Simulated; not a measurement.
Ga:
Space group Cmcm (No. 63); a = 7.538 Å, b = 4.512 Å, c = 4.503 Å, α = β = γ = 90.00°

| atom | site | symmetry | x | y | z |
|---|---|---|---|---|---|
| Ga | 8g | ..m | 0.1626 | 0.1713 | 0.2500 |
(The calculation used a cell of 4 atoms; values per cell refer to that cell.)

Relaxed with LDA.

### Question
Decompose the optical modes at the zone centre into irreducible representations, and say which are infrared and Raman allowed.

### Answer
Point group mmm: Γ_opt = 2Ag + Au + 2B1g + B2g + B2u + B3g + B3u. Infrared: B2u, B3u. Raman: Ag, B1g, B2g, B3g.

### Question
Assign frequencies (DFPT, the unnamed program at the LDA level (PAW)).

### Answer
B1g 68, Au 75, Ag 91, B2g 92, B1g 163, B3g 188, B3u 197, B2u 221, Ag 249 cm⁻¹.

Subscripts of B labels follow the axes of the standard setting.

The workflow started from a Materials Project entry (that database holds measured and hypothetical structures alike); the Crystallography Open Database files this formula in space group No. 63, but the cells were not matched. It is not the phase usual at ambient conditions (space group No. 64). Symmetry was held in the LDA relaxation; of distortions, only those at the zone centre were tested. As this level gives no gap, phonon frequencies hold no LO–TO term and depend on the k-mesh and smearing (Fermi–Dirac, 0.1 eV here). Axis ratios of metals converge slowly with the k-mesh, so a and c are less sure than the volume.

Potentials: the later of the program's two PAW sets.
